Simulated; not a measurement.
Input file for the program:

Input:
```yaml
crystal:
  lattice:
    - [-2.7240500448, 4.1459034761, 3.1025290207]
    - [2.7240500448, -4.1459034761, 3.1025290207]
    - [2.7240500448, 4.1459034761, -3.1025290207]
  atoms:
    - { symbol: Zr, position: [0.25, 0.25, 0.0] }
    - { symbol: Zr, position: [0.75, 0.75, 0.0] }
    - { symbol: Zr, position: [0.3225985582, 0.0812702098, 0.4038687679] }
    - { symbol: Zr, position: [0.6774014418, 0.9187297902, 0.5961312321] }
    - { symbol: Zr, position: [0.1774014418, 0.5812702098, 0.7586716516] }
    - { symbol: Zr, position: [0.8225985582, 0.4187297902, 0.2413283484] }
kpoints:
  mp_grid: { grid: [10, 10, 10] }
  band_path:
    path:
      - [[0.0, 0.0, 0.0], [0.5, -0.5, 0.5], [0.3579274209, -0.3579274209, 0.6420725791]]  # Γ-X-F_0
      - [[-0.3579274209, 0.3579274209, 0.3579274209], [0.0, 0.0, 0.0], [0.39000171, 0.39000171, -0.39000171]]  # Σ_0-Γ-Λ_0
      - [[0.60999829, -0.39000171, 0.39000171], [0.5, -0.5, 0.5]]  # G_0-X
      - [[0.0, 0.0, 0.0], [0.0, 0.5, 0.0], [0.25, 0.25, 0.25], [0.5, 0.0, 0.0], [0.0, 0.0, 0.0], [0.0, 0.0, 0.5], [0.25, 0.25, 0.25]]  # Γ-R-W-S-Γ-T-W
    npoints: 10
hamiltonian:
  xc: r2scan
  dispersion: d4
  pseudopotentials: { kind: paw }
scf:
  n_extra_bands: 12
  convergence: { dr2_threshold: 0.0000000001 }
  occupations: { method: gaussian, width: 0.1 }
checkpoint: { write: metal.run }
output:
  forces: true
  stress: true
  eigenvalues: true
  cutoff_correction: 700 eV
  dos:
    e_range: [-15.0, 12.0]
    de: 0.05
    nscf_kmesh: { grid: [15, 15, 15] }
    projected: { site_lists: { cell: [Zr] } }
```

Output (shortened):

```
Pseudopotential: Zr, paw, valence charge 12
Functional definition: r2SCAN
Crystal: 6 atoms, lattice volume = 140.155 Å³
Basis set: ecut = 500 eV, 3549 PW (Γ), exchange–correlation on 180×180×180 points (64 copies of the dense FFT grid, shifted against one another)
Bands: 48, of which v1, the nominal top of the filled ones, is band 36 counted from 1 (35 counted from 0)
Symmetry: 8 space group operations
Space group: Ibam (ITA 72), of the structure as read, at distance tolerance 5.2e-5 Å
k-points: 171 of 1000
SCF iter   1: F=—  HF=-25170.298162 eV  |F-HF|=—  |Δ(HF+E_count)|=         —  Δρ=8.13e-3  dr2=8.74e-2  dr2_τ=2.92e-2  ethr=1.77e-3  ⟨swp⟩=5.0  Hψ=31715  notcnv=0
preconditioner: auto → Kerker (q_TF=auto, 2.442 Å⁻¹)
SCF iter   2: F=—  HF=-25170.492294 eV  |F-HF|=—  |Δ(HF+E_count)|=   1.94e-1  Δρ=5.51e-3  dr2=3.77e-2  dr2_τ=1.57e-3  ethr=1.21e-4  ⟨swp⟩=2.0  Hψ=17068  notcnv=0  defer=648
SCF iter   3: F=—  HF=-25170.497550 eV  |F-HF|=—  |Δ(HF+E_count)|=   5.26e-3  Δρ=1.33e-3  dr2=6.03e-3  dr2_τ=1.01e-3  ethr=5.24e-5  ⟨swp⟩=2.0  Hψ=13204  notcnv=0  defer=648
SCF iter   4: F=—  HF=-25170.497667 eV  |F-HF|=—  |Δ(HF+E_count)|=   1.17e-4  Δρ=4.42e-4  dr2=2.04e-4  dr2_τ=5.69e-5  ethr=8.37e-6  ⟨swp⟩=2.0  Hψ=9462  notcnv=0  defer=648
SCF iter   5: F=—  HF=-25170.497734 eV  |F-HF|=—  |Δ(HF+E_count)|=   6.72e-5  Δρ=1.52e-4  dr2=3.04e-5  dr2_τ=1.01e-6  ethr=2.83e-7  ⟨swp⟩=2.0  Hψ=11374  notcnv=0  defer=648
SCF iter   6: F=—  HF=-25170.497747 eV  |F-HF|=—  |Δ(HF+E_count)|=   1.33e-5  Δρ=2.73e-5  dr2=9.19e-7  dr2_τ=8.82e-8  ethr=4.22e-8  ⟨swp⟩=2.2  Hψ=12455  notcnv=0  defer=648
SCF iter   7: F=—  HF=-25170.497687 eV  |F-HF|=—  |Δ(HF+E_count)|=   6.00e-5  Δρ=6.27e-6  dr2=4.67e-8  dr2_τ=3.55e-9  ethr=1.28e-9  ⟨swp⟩=2.2  Hψ=13591  notcnv=0  defer=648
SCF iter   8: F=—  HF=-25170.497687 eV  |F-HF|=—  |Δ(HF+E_count)|=   3.05e-8  Δρ=1.98e-6  dr2=4.43e-9  dr2_τ=2.22e-10  ethr=6.48e-11  ⟨swp⟩=2.6  Hψ=13622  notcnv=0  defer=648
SCF iter  10: F=-25170.497687 eV  HF=-25170.497687 eV  |F-HF|=0.00e0  |Δ(HF+E_count)|=  4.00e-11  Δρ=5.30e-8  dr2=3.57e-12  dr2_τ=2.65e-13  ethr=1.00e-12  ⟨swp⟩=9.0  Hψ=31361  notcnv=0
SCF 1 converged in 10 iterations: F = -25170.497687 eV  dr2 = 3.57e-12
NSCF: frozen V_eff on 114 k-points
NSCF: frozen V_eff on 512 k-points
SCF converged after 10 iterations
Free energy (F): -25170.497687 eV
Harris-Foulkes:  -25170.497687 eV  (|F-HF|=0.00e0)
Internal energy: -25170.467457 eV  (E = F + TS)
E sigma→0 (E₀):  -25170.482572 eV
Entropy (-TS):   -0.030230 eV (-5.038 meV/atom)
Estimated correction to a cutoff of 700 eV: -0.016943 eV
Fermi energy:    13.775274 eV
--- Per-component energies (eV) ---
  E_band       = -646.863562
  E_kinetic    = 1991.579633
  E_local      = -3821.170164  (includes V_loc(G=0)·N_el)
  E_nonlocal   = 480.778159
  E_hartree    = 1188.434704
  E_xc         = -931.401046
  E_vxc        = -1262.534125  (∫ρ·V_xc dr)
  E_paw        = -17826.601302  (= ΣΔE_a)
  E_vpaw       = -486.887003  (= ΣTr[D̂ρ^β])
  E_aug_tail   = 0.000058  (compensation charges beyond the density's cutoff)
  E_vtau       = 74.500460  (kinetic-family band-sum trace: ∫τ·v_τ [+ j·A + Jᵃ·Aᵃ] dr)
  E_ewald      = -6250.711007
  E_disp       = -0.388044  (pairwise vdW)
  E_core_change = -0.988450  (= ΣΔE_core)
  E_smearing   = -0.030230  (= −TS)
  E_closure    =  0.000000  (closes the sum)
  Σ components = -25170.497687   (vs F -25170.497687, Δ=0.00e0)
  [band-id]    e_kinetic+e_local+e_nonlocal+2·e_hartree+e_vxc+e_vpaw+e_augmentation_tail+e_vtau = -646.863573   (vs E_band -646.863562, Δ=-1.06e-5)
--- Forces (eV/Å), atoms counted from 1 ---
  atom   1  Zr     0.00000000     0.00000000     0.00000000
  atom   2  Zr     0.00000000     0.00000000     0.00000000
  atom   3  Zr    -0.00038637     0.00011146     0.00000000
  atom   4  Zr     0.00038637    -0.00011146     0.00000000
  atom   5  Zr    -0.00038637    -0.00011146     0.00000000
  atom   6  Zr     0.00038637     0.00011146     0.00000000
  max |Σ_I F_I| component: 3.47e-18 eV/Å
--- Stress (GPa, compression-positive) ---
       -0.000179       0.000000       0.000000
        0.000000      -0.001731       0.000000
        0.000000       0.000000       0.003489
  P = ⅓ Tr σ = 0.0005 GPa (0.005 kbar)
--- Band table (eV; the first three rows and the last of 171) ---
  k-point 0: bands = ["-36.6409", "-36.4965", "-36.4275", "-36.4273", "-36.4024", "-36.3814", "-14.4900", "-14.4365", "-14.3316", "-14.2698", "-14.1564", "-14.1033", "-14.0206", "-13.9865", "-13.8994", "-13.7175", "-13.6503", "-13.6308", "-13.5413", …
  k-point 1: bands = ["-36.6354", "-36.4964", "-36.4319", "-36.4284", "-36.4027", "-36.3814", "-14.4997", "-14.4348", "-14.3222", "-14.2464", "-14.1940", "-14.0488", "-14.0183", "-13.9838", "-13.8635", "-13.7145", "-13.7137", "-13.6134", "-13.5465", …
  k-point 2: bands = ["-36.6195", "-36.4955", "-36.4451", "-36.4337", "-36.4017", "-36.3814", "-14.5051", "-14.4339", "-14.2996", "-14.2698", "-14.1256", "-14.0579", "-13.9697", "-13.9289", "-13.8105", "-13.7946", "-13.7061", "-13.6235", "-13.5624", …
  k-point 170: bands = ["-36.5477", "-36.5359", "-36.4693", "-36.4554", "-36.3885", "-36.3817", "-14.4583", "-14.2577", "-14.2158", "-14.1773", "-14.1012", "-14.0827", "-14.0035", "-13.9677", "-13.8507", "-13.7562", "-13.7242", "-13.6369", "-13.6132", …
```

Cost: about 8 core-minutes (a rough figure) on shared cores.

The first step of the workflow began from a Materials Project structure, measured or hypothetical; the Crystallography Open Database copy checked does not list it. It is not the phase usual at ambient conditions (space group No. 194). The r²SCAN+D4 relaxation kept the symmetry of its start; whether a distortion lowers the energy is not shown. No spin polarisation was allowed. The pairwise dispersion correction was not fitted to metals. Spin–orbit coupling is left out wherever it is not named.

Potentials: the later of the program's two PAW sets.

The program is a plane-wave DFT code.
